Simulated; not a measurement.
The relaxed structure here is a generated cell of InAs: the first start was made by placing the elements on the sites of a structure type, and the end was not matched to a known phase here, so it may be hypothetical. Known forms of InAs include space group No. 216.

One stationary structure of InAs. Space group P4₂/mmc (No. 131). All values below come from r2SCAN (plane waves to 500 eV, PAW, scalar-relativistic).

```cif
data_As2In2
_chemical_formula_sum 'As2 In2'
_space_group_name_H-M_alt 'P42/mmc'
_space_group_IT_number 131
_space_group_name_Hall '-P 4c 2'
_cell_length_a 3.96894
_cell_length_b 3.96894
_cell_length_c 7.29846
_cell_angle_alpha 90.000
_cell_angle_beta 90.000
_cell_angle_gamma 90.000
loop_
_atom_site_label
_atom_site_type_symbol
_atom_site_symmetry_multiplicity
_atom_site_Wyckoff_symbol
_atom_site_fract_x
_atom_site_fract_y
_atom_site_fract_z
_atom_site_occupancy
As1 As 2 c 0.00000 0.50000 0.00000 1
In1 In 2 e 0.00000 0.00000 0.25000 1
```

| Item | Result |
|---|---|
| Volume per atom | 28.74 Å³ |
| Band gap | no gap (metallic) |
| Density of states at the Fermi level | about 0.56 states/eV/atom (0.05 eV Fermi–Dirac broadening, 12×12×7 k-mesh) |
| Shortest distances | As–In 2.70 Å |
| k-mesh | 12×12×7 |

Band energies at high-symmetry points (eV from the Fermi level; labels of this space group; no spin-orbit coupling), from −5 eV up to 3.1 eV:

| point | energies |
|---|---|
| Γ | -1.63 -1.63 -1.50 -1.27 0.43 0.43 2.08 |
| X | -3.32 -2.80 -1.03 0.74 1.40 1.53 |
| M | -4.23 -2.89 -2.79 -2.79 -2.02 -1.18 1.24 1.24 |
| Z | -4.95 -4.95 -1.32 -1.32 -0.25 -0.25 1.72 1.72 |
| R | -4.17 -2.79 -2.18 -1.20 -0.97 0.74 1.79 |
| A | -3.01 -3.01 -1.66 -1.66 0.47 0.47 |

No spin polarisation in the result.

The run could not lose the symmetry of its start, so the end can be a saddle point.

All atoms sit on sites fixed by symmetry, so only the cell could relax.
